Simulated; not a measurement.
Ta₂Co in space group I4/mcm (No. 140; Co on 4a, Ta on 8h), plane-wave PAW r²SCAN, all energies at zero smearing, with the estimated change up to a 700 eV cutoff added, with one set of potentials and settings (totals compare only within such a set). Cell of 6 atoms (2 Co, 4 Ta): -50041.485 eV.

```
element                             reference phase  E (eV/atom)
-------  ------------------------------------------  -----------
Co       Fm-3m, 1 atoms in the cell, spin-polarised   -5131.5584
Ta                       Im-3m, 1 atoms in the cell   -9944.3222
```

Formation energy per atom, worked out: (-50041.485 − 2×(-5131.5584) − 4×(-9944.3222))/6 = -0.180 eV/atom (-17 kJ per mol of atoms), at 0 K, without zero-point energy or fitted corrections.

The workflow started from an entry of the Crystallography Open Database (COD), which files this formula under 2 space groups. Whether it is the stable phase at ambient conditions was not checked. The cell was relaxed with r²SCAN under the symmetry of its start; its stability against distortions is not shown here. The workflow began spin-polarised and lost its moments. The references are the lowest solids computed at this level, not always the standard phases. Scalar-relativistic: spin–orbit coupling is off unless named, which matters more the heavier the elements.

Potentials: the later of the program's two PAW sets.
